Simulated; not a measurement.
Input, command and steps of a relaxation.

```yaml
crystal:
  lattice:
    - [5.9824817501, 0.0, 0.0]
    - [0.0, -5.9824817501, 0.0]
    - [0.0, 0.0, -5.9824817501]
  atoms:
    - { symbol: "Y", position: [0.5, 0.0, 0.5] }
    - { symbol: "Y", position: [0.0, 0.5, 0.5] }
    - { symbol: "Y", position: [0.0, 0.0, 0.0] }
    - { symbol: "Y", position: [0.5, 0.5, 1.0] }
    - { symbol: Se, position: [0.5, 0.0, 0.0] }
    - { symbol: Te, position: [0.0, 0.5, 0.0] }
    - { symbol: Te, position: [0.0, 0.0, 0.5] }
    - { symbol: Te, position: [0.5, 0.5, 0.5] }
basis:
  ecutwfc: 420
kpoints:
  mp_grid: { grid: [6, 6, 6] }
hamiltonian:
  xc: pbesol
scf:
  occupations: { method: gaussian, width: 0.1 }
output:
  forces: true
  stress: true
  eigenvalues: true
relax:
  adjacent_minimum: "off"
  f_tol: 0.015
  max_steps: 60
  cell: { stress_tol: 0.15 }
```

```bash
dft run input.yaml --threads 1 --pin off --max-ram 2560MiB --backend cpu --events-out ev --progress --plain --runs-dir out
```

These are results of an electronic-structure code, DFT PBEsol, scalar-relativistic, plane waves, PAW, not measurements.

Of 4 frames 3 are shown, positions in Å and forces in eV/Å; the SCF threshold varies from step to step. Steps run on the plane waves of an earlier cell, with a Pulay correction in the pressure. The basis is chosen afresh for the last frame, the zero of the energies, and at times for earlier ones too; energy and pressure step there, also at an unchanged geometry. The mark taken_back stands on steps that the optimiser undid.

```xyz
8
Lattice="5.9825 0.0000 0.0000 0.0000 -5.9825 0.0000 0.0000 0.0000 -5.9825" Properties=species:S:1:pos:R:3:forces:R:3 pbc="T T T" step=1 free_energy_over_end_meV_per_atom=0.31 pressure_GPa=0.52
Y     2.9912    0.0000   -2.9912    0.0000    0.0000    0.0000
Y     0.0000   -2.9912   -2.9912    0.0000    0.0000    0.0000
Y     0.0000    0.0000    0.0000    0.0000    0.0000    0.0000
Y     2.9912   -2.9912   -5.9825    0.0000    0.0000    0.0000
Se    2.9912    0.0000    0.0000    0.0000    0.0000    0.0000
Te    0.0000   -2.9912    0.0000    0.0000    0.0000    0.0000
Te    0.0000    0.0000   -2.9912    0.0000    0.0000    0.0000
Te    2.9912   -2.9912   -2.9912    0.0000    0.0000    0.0000
8
Lattice="6.0163 0.0000 0.0000 0.0000 -6.0163 0.0000 0.0000 0.0000 -6.0163" Properties=species:S:1:pos:R:3:forces:R:3 pbc="T T T" step=2 free_energy_over_end_meV_per_atom=0.61 pressure_GPa=-0.69 taken_back
Y     3.0082    0.0000   -3.0082    0.0000    0.0000    0.0000
Y     0.0000   -3.0082   -3.0082    0.0000    0.0000    0.0000
Y     0.0000    0.0000    0.0000    0.0000    0.0000    0.0000
Y     3.0082   -3.0082   -6.0163    0.0000    0.0000    0.0000
Se    3.0082    0.0000    0.0000    0.0000    0.0000    0.0000
Te    0.0000   -3.0082    0.0000    0.0000    0.0000    0.0000
Te    0.0000    0.0000   -3.0082    0.0000    0.0000    0.0000
Te    3.0082   -3.0082   -3.0082    0.0000    0.0000    0.0000
8
Lattice="5.9970 0.0000 0.0000 0.0000 -5.9970 0.0000 0.0000 0.0000 -5.9970" Properties=species:S:1:pos:R:3:forces:R:3 pbc="T T T" step=4 free_energy_over_end_meV_per_atom=0.00 pressure_GPa=-0.01
Y     2.9985    0.0000   -2.9985    0.0000    0.0000    0.0000
Y     0.0000   -2.9985   -2.9985    0.0000    0.0000    0.0000
Y     0.0000    0.0000    0.0000    0.0000    0.0000    0.0000
Y     2.9985   -2.9985   -5.9970    0.0000    0.0000    0.0000
Se    2.9985    0.0000    0.0000    0.0000    0.0000    0.0000
Te    0.0000   -2.9985    0.0000    0.0000    0.0000    0.0000
Te    0.0000    0.0000   -2.9985    0.0000    0.0000    0.0000
Te    2.9985   -2.9985   -2.9985    0.0000    0.0000    0.0000
```

It took 74 s on 1 thread of Arm Neoverse V2 (shared host), peak memory 0.59 GiB.